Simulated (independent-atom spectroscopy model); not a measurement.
# CsFeCl₄: electron backscattering and penetration

Material: CsFeCl₄, density 2.758 g/cm³ (from a DFT-relaxed cell). Simulated by single-scattering Monte Carlo in a thick homogeneous target (6000 tracks per energy, so values carry statistical noise): Dirac partial-wave elastic cross sections of free atoms and continuous slowing down by the Joy-Luo formula, without straggling or secondary electrons. Tracks are followed down to 3 % of the beam energy or 100 eV, whichever is larger.

Beam tilt 45° from the normal.

```tsv
beam (keV)	backscatter coefficient	mean exit energy / beam energy	depth holding 99 % of tracks (nm)	median deposition depth (nm)	radius holding 90 % of exits (nm)
7	0.40	0.72	580	160	350
15	0.42	0.74	2000	550	1200
25	0.43	0.73	4600	1300	2800
```

Run: 1.7 s of CPU time on 1 thread of Intel(R) Xeon(R) Processor @ 2.60GHz (shared host), peak memory 0.87 GiB.
